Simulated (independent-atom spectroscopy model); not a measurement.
Calculated thin-foil intensities (RBEB ionisation, xraylib yields and rates) for an ideal detector. Only a fixed set of main lines is modelled (Kα, Kβ; from Sc Lℓ, Lη, Lα, Lβ1-4,6,15, Lγ1-3; from Gd Mα and Mβ, which are rough), and Siegbahn partners within 80 eV are merged at their weighted mean. Lines under 0.5 % are left out. Conditions: 200 keV beam, spectrum up to 20 keV.

Task: Every element of the compound shows at least one peak. Which elements are present, and in what ratio?

| energy (keV) | relative intensity |
| --- | --- |
| 0.615 | 7.8 |
| 0.628 | 2.1 |
| 0.705 | 73.5 |
| 0.718 | 21.0 |
| 0.743 | 6.7 |
| 0.760 | 1.7 |
| 0.792 | 4.2 |
| 0.851 | 89.7 |
| 0.868 | 24.7 |
| 0.940 | 4.8 |
| 2.996 | 72.1 |
| 3.147 | 42.1 |
| 6.400 | 100.0 |
| 7.058 | 13.4 |
| 7.472 | 96.0 |
| 8.265 | 13.0 |
| 11.118 | 2.1 |
| 12.809 | 3.5 |
| 12.968 | 31.2 |
| 14.970 | 0.53 |
| 15.619 | 7.1 |
| 15.641 | 1.5 |
| 16.202 | 11.1 |
| 16.426 | 1.4 |
| 18.980 | 2.5 |

In this model the signal per atom, relative to the largest, is 0.555 for the peak at 6.400, 0.533 for the peak at 7.472, 1.00 for the peak at 2.996.

Result: Th₂Fe₅Ni₅. Assignments: 0.615 Fe Lℓ, 0.628 Fe Lη, 0.705 Fe Lα1,2, 0.718 Fe Lβ1, 0.743 Ni Lℓ, 0.760 Ni Lη, 0.792 Fe Lβ3,4, 0.851 Ni Lα1,2, 0.868 Ni Lβ1, 0.940 Ni Lβ3,4, 2.996 Th Mα1,2, 3.147 Th Mβ, 6.400 Fe Kα1,2, 7.058 Fe Kβ1,3, 7.472 Ni Kα1,2, 8.265 Ni Kβ1,3, 11.118 Th Lℓ, 12.809 Th Lα2, 12.968 Th Lα1, 14.970 Th Lβ6, 15.619 Th Lβ2,15, 15.641 Th Lβ4, 16.202 Th Lβ1, 16.426 Th Lβ3, 18.980 Th Lγ1. Intensity over signal per atom gives Fe 100.0/0.555 ≈ 180, Ni 96.0/0.533 ≈ 180, Th 72.1/1.00 ≈ 72, in the ratio 5 : 5 : 2.
